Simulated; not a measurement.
# Ideal shear of a crystal plane in BaTiO₃

Theory: DFT LDA, scalar-relativistic, plane waves, PAW. Settings: plane waves to 420 eV, k-mesh 7×7×3 (Γ-centred), Gaussian smearing 0.05 eV. No spin polarisation. Energies are free energies at this smearing, counted from the undisturbed cell; pressure is positive in compression.

Reference structure (relaxed at this level; it needn't be the usual structure):

```yaml
crystal:
  lattice:
    - [2.78792, -1.60960, -2.28050]
    - [0.00000, 3.21921, -2.28050]
    - [8.36375, 4.82881, 6.84150]
  atoms:
    - { symbol: Ba, position: [0.99948, 0.99948, 0.75082] }
    - { symbol: Ba, position: [0.99948, 0.99948, 0.08416] }
    - { symbol: Ba, position: [0.99948, 0.99948, 0.41749] }
    - { symbol: Ti, position: [0.49066, 0.49066, 0.92043] }
    - { symbol: Ti, position: [0.49066, 0.49066, 0.25376] }
    - { symbol: Ti, position: [0.49066, 0.49066, 0.58710] }
    - { symbol: O, position: [0.50897, 0.01323, 0.91433] }
    - { symbol: O, position: [0.50897, 0.01323, 0.24766] }
    - { symbol: O, position: [0.50897, 0.01323, 0.58099] }
    - { symbol: O, position: [0.01323, 0.50897, 0.91433] }
    - { symbol: O, position: [0.01323, 0.50897, 0.24766] }
    - { symbol: O, position: [0.01323, 0.50897, 0.58099] }
    - { symbol: O, position: [0.50897, 0.50897, 0.07957] }
    - { symbol: O, position: [0.50897, 0.50897, 0.41291] }
    - { symbol: O, position: [0.50897, 0.50897, 0.74624] }
```

The cut lies on the cell's a–b face, a (1 0 1) plane (indices in the standard cell, whose axes needn't be the Cartesian ones shown) of area 15.56 Å², between layers 1.88 Å apart. Vector c is tilted by f times 1·a + 1·b (length 5.583 Å) with the atoms' Cartesian places fixed: one unrelaxed fault a cell. The traction is dγ/du, the slope of γ against the slip u in Å.

| f | γ (mJ/m²) | traction (GPa) |
| --- | --- | --- |
| 0.0000 | 0 | 0.0 |
| 0.0833 | 677 | 28.9 |
| 0.1667 | 2542 | 48.0 |
| 0.2500 | 4894 | 52.2 |
| 0.3333 | 7444 | 57.4 |
| 0.4167 | 9947 | 43.9 |
| 0.5000 | 10944 | -5.1 |
| 0.5833 | 9493 | -51.9 |
| 0.6667 | 6836 | -55.8 |
| 0.7500 | 4495 | -46.4 |
| 0.8333 | 2371 | -44.2 |
| 0.9167 | 643 | -27.1 |

Question: Read off the first barrier and the stress needed to climb it, and compare with Frenkel's sinusoid.

Answer: The traction changes sign between f = 0.417 and 0.500, so by linear interpolation the first maximum lies at f = 0.491, a slip of 2.74 Å, with γ ≈ 10953 mJ/m², which stands in for the unstable fault energy γ_us, and the steepest sampled slope before it is 57.4 GPa. A sinusoid γ = γ_us sin²(πu/λ) with its maximum there has λ = 5.49 Å and a largest slope πγ_us/λ = 62.7 GPa (1 mJ/m² per Å = 0.01 GPa).

Question: Is there a metastable fault on this line?

Answer: Apart from points where γ returns to about zero, no local minimum shows among the samples, so at this sampling the line offers no fault for a dislocation to split on; a fault can still lie off the line.

The cut is rigid; relaxing the faces lowers these energies and usually the stresses.

Cost: 12 runs of about 12 core-minutes in all, on Intel Xeon Platinum 8488C (Sapphire Rapids) (shared hosts).